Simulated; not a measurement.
Hf (hcp (Mg type), P6_3/mmc) at seven volumes, plane-wave PAW LDA, shape and atoms relaxed at each. One row is withheld.

```tsv
V (Å³/atom)	P (GPa)
18.953	13.29
19.578	8.28
20.203	3.87
20.828	0.00
21.453	-3.38
22.078	-6.35
22.702	?
```

Fit the shown pressures and predict the withheld one.

P = (3/2)B₀(x^(7/2) − x^(5/2))[1 + (3/4)(B′ − 4)(x − 1)] with x = (V₀/V)^(2/3). Least squares on the six rows gives V₀ = 20.829 Å³/atom, B₀ = 120 GPa, B′ = 3.35. At V = 22.702, x = 0.9442 and P = -8.94 GPa. The run itself gave -8.95 GPa.

Symmetry was held in the LDA relaxation; of distortions, only those at the zone centre were tested. No spin polarisation was allowed. Scalar-relativistic: spin–orbit coupling is off unless named, which matters more the heavier the elements.

Potentials: the earlier of the program's two PAW sets. The files were generated under PBE; for other functionals the program regenerates the frozen cores, and for LDA and PBEsol the local potential too.
